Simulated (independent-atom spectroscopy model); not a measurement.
## Microprobe k-ratios of VZnPO₅

Material: VZnPO₅, density 3.928 g/cm³ (from a DFT-relaxed cell). k-ratios are calculated against notional pure-element standards by Monte Carlo with 8000 tracks; absorption is included, secondary fluorescence is not, and H to Be give no line. Absorption of lines under 1 keV comes from tables that are poor there, so their k-ratios are uncertain by tens of per cent; lines near an edge of the matrix are ill-defined too.

Beam 15 keV at normal incidence, take-off angle 40°.

| line | mass share (%) | k-ratio | k / mass fraction | escaping fraction | mean depth (nm) |
| --- | --- | --- | --- | --- | --- |
| V Kα | 22.4 | 0.199 | 0.89 | 0.97 | 370 |
| Zn Kα | 28.8 | 0.249 | 0.87 | 0.99 | 250 |
| P Kα | 13.6 | 0.109 | 0.80 | 0.73 | 450 |
| O Kα | 35.2 | 0.129 | 0.37 | 0.22 | 500 |

Run: 0.71 s of CPU time on 1 thread of Intel(R) Xeon(R) Processor @ 2.60GHz (shared host), peak memory 0.87 GiB. The time includes the standards where they had not yet been cached.
